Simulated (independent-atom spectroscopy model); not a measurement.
## Ion backscattering of La₂Ge₄Pd₃Pt

Material: La₂Ge₄Pd₃Pt, density 8.914 g/cm³ (from a DFT-relaxed cell). Simulated ion backscattering from a thin film (Rutherford cross sections with L'Ecuyer screening, mean atomic weights, no energy loss or resonances); ideal resolution, and atoms about as light as the ion give no peak.

Conditions: 2.3 MeV ⁴He ions, scattering angle 120°.

```
energy (keV)  assignment  relative intensity  kinematic factor  cross section (b/sr)
        1949          Ge                63.2            0.8475                  1.77
        2054          Pd                97.9            0.8932                  3.65
        2109          La               100.0            0.9172                  5.60
        2163          Pt                93.2            0.9403                  10.4
```
